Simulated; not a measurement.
GaN (zinc blende, F-43m) at seven volumes, r²SCAN (plane waves, PAW), scaled uniformly. One row is withheld.

```
V (Å³/atom)  P (GPa)  gap on the k-mesh (eV)
-----------  -------  ----------------------
10.350         22.71                    2.80
10.691         13.91                    2.58
11.033          6.41                    2.37
11.374          0.01                    2.17
11.715         -5.44                    1.97
12.056             ?                       ?
12.398        -14.03                    1.59
```

Q: Fit the shown pressures and predict the withheld one.

A: P = (3/2)B₀(x^(7/2) − x^(5/2))[1 + (3/4)(B′ − 4)(x − 1)] with x = (V₀/V)^(2/3). Least squares on the six rows gives V₀ = 11.375 Å³/atom, B₀ = 196 GPa, B′ = 4.31. At V = 12.056, x = 0.9620 and P = -10.06 GPa. The run itself gave -10.08 GPa.

Q: Do the same for the gap.

A: A parabola in y = ln(V/V₀) gives E_g = 2.17 + (-6.7)y + (0)y² eV; at y = 0.0581 that is 1.78 eV. The run gave 1.78 eV.

The r²SCAN relaxation kept the symmetry of its start; phonons on a q-mesh show no instability. Scalar-relativistic: spin–orbit coupling is off unless named, which matters more the heavier the elements.

Potentials: the later of the program's two PAW sets.
